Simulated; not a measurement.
MgSe:
```
CELL_PARAMETERS angstrom
      0.00000     2.97346     2.97346
      2.97346     0.00000     2.97346
      2.97346     2.97346     0.00000
ATOMIC_POSITIONS crystal
  Se 0.75000 0.75000 0.75000
  Mg 0.00000 0.00000 0.00000
```

Relaxed with r²SCAN. Special points in fractions of this cell's reciprocal vectors: Γ (0.000, 0.000, 0.000); X (0.500, 0.000, 0.500); U (0.625, 0.250, 0.625); K (0.375, 0.375, 0.750); L (0.500, 0.500, 0.500); W (0.500, 0.250, 0.750).

**Question.** List the band energies nearest the valence-band maximum at these points for r²SCAN (plane waves, PAW).

**Answer.** In eV from the valence-band maximum; about four levels below and three above (degenerate sets whole), none deeper than 8.9 eV; points with the same levels are listed once.

| k | below | above |
|---|---|---|
| Γ | 0.00 0.00 0.00 | 3.33 7.79 7.79 7.79 |
| X | -2.92 -1.11 -1.11 | 3.89 5.52 11.65 |
| U | -2.60 -1.94 -0.88 | 4.81 7.02 9.86 |
| L | -3.20 -0.37 -0.37 | 4.92 7.54 7.54 |
| W | -2.43 -1.89 -1.39 | 5.66 7.91 8.26 |

Space group F-43m (zinc blende). The cell is a constructed one: a structure type filled with these elements; the Crystallography Open Database copy checked does not list it. COD files the formula under space group No. 225, so this cell is another polymorph or a model. Whether it is the stable phase at ambient conditions was not checked. The cell was relaxed with r²SCAN under the symmetry of its start; its stability against distortions is not shown here. Scalar-relativistic: spin–orbit coupling is off unless named, which matters more the heavier the elements.

Potentials: the later of the program's two PAW sets.
